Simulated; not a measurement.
Here is the system:

CdTe:
```
CdTe
1.0
    2.16496     1.24994     3.53464
   -2.16496     1.24994     3.53464
    0.00000    -2.49988     3.53464
Cd Te
1 1
Direct
  0.50000   0.50000   0.50000
  0.00000   0.00000   0.00000
```

This is the PBE-relaxed structure.

All from PBE in a plane-wave PAW code, unless another level is named. Predict the electronic character.

metallic (no gap).

What about the density of states at the Fermi level?

0.58 states/eV per atom (mean over ±0.08 eV).

And the formation energy from the elements (no fitted shifts)?

-0.28 eV/atom.

Space group Fm-3m (rock salt). This is a known high-pressure phase of the composition, computed here at zero pressure and temperature. Symmetry was held in the PBE relaxation; whether a distortion lowers the energy is not shown. The references are the lowest solids computed at this level, not always the standard phases. Spin–orbit coupling is left out wherever it is not named.

Potentials: the later of the program's two PAW sets.
